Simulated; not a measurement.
The cell below belongs to a search over invented structures; it isn't taken from experiment.

Input and command of a plane-wave DFT calculation:

```yaml
crystal:
  lattice:
    - [-1.8896841581, 1.8896841581, 4.5841635333]
    - [1.8896841581, -1.8896841581, 4.5841635333]
    - [1.8896841581, 1.8896841581, -4.5841635333]
  atoms:
    - { symbol: Li, position: [0.0, 0.0, 0.0] }
    - { symbol: Ni, position: [0.75, 0.25, 0.5] }
    - { symbol: Ni, position: [0.25, 0.75, 0.5] }
    - { symbol: P, position: [0.3812756417, 0.3812756417, 0.0] }
    - { symbol: P, position: [0.6187243583, 0.6187243583, 0.0] }
basis:
  ecutwfc: 420
kpoints:
  mp_grid: { grid: [12, 12, 12] }
  band_path:
    path:
      - [[0.0, 0.0, 0.0], [0.0, 0.0, 0.5], [0.25, 0.25, 0.25], [0.0, 0.5, 0.0], [0.0, 0.0, 0.0], [0.5, 0.5, -0.5], [0.29248134, 0.70751866, -0.29248134]]
      - [[-0.29248134, 0.29248134, 0.29248134], [0.0, 0.0, 0.0]]
      - [[0.0, 0.0, 0.5], [-0.08496269, 0.08496269, 0.5]]
      - [[0.5, 0.5, -0.08496269], [0.5, 0.5, -0.5]]
    npoints: 14
hamiltonian:
  xc: pbesol
scf:
  occupations: { method: gaussian, width: 0.1 }
  n_extra_bands: 12
output:
  forces: true
  stress: true
  eigenvalues: true
  populations: true
  dos: { projected: true, de: 0.02, nscf_kmesh: { grid: [15, 15, 15] } }
  bader: true
  write_density: true
  write_potential: true
  elf: true
  volumetric_format: npy
```

```bash
dft run input.yaml --threads 1 --pin off --max-ram 2560MiB --backend cpu --events-out ev --progress --plain --runs-dir out
```

Processor: Intel(R) Xeon(R) Platinum 8259CL CPU @ 2.50GHz (Skylake/Cascade Lake), 1 thread, on a host shared with other jobs.

Problem. How long does it run, and how much memory does it take?

Solution. About 2.1 min, peak memory 0.75 GiB. It solves 37 bands at 163 k points (after reduction by symmetry) with about 1267 plane waves, in 8 SCF iterations.
